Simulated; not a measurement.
Mo2CO2:
```xyz
5
Lattice="3.0937 0.0000 0.0000 -1.5469 2.6792 0.0000 0.0000 0.0000 35.0000" Properties=species:S:1:pos:R:3 pbc="T T F"
O      0.0000     1.7861    15.2662
Mo     1.5469     0.8931    16.3835
C      0.0000     0.0000    17.5000
Mo     0.0000     1.7861    18.6165
O      1.5469     0.8931    19.7338
```
Free-standing layer in the xy plane with vacuum along z and no interaction between images.

Relaxed with PBE.

Question: All from the unnamed program at the PBE level (PAW), unless another level is named. Give the electronic character.

Answer: metallic.

Question: And the gap with spin–orbit coupling?

Answer: none.

Question: And the work function?

Answer: 6.33 eV.

Space group P-3m1 (M2XT2 MXene (fcc sites)-type). The layer was typed in or built on a layer type; whether it exists free-standing was not checked. Symmetry was held in the PBE relaxation; its stability against distortions is not shown here. The run is not spin-polarised. No Hubbard U is applied. Scalar-relativistic: spin–orbit coupling is off unless named, which matters more the heavier the elements.

Potentials: the later of the program's two PAW sets.
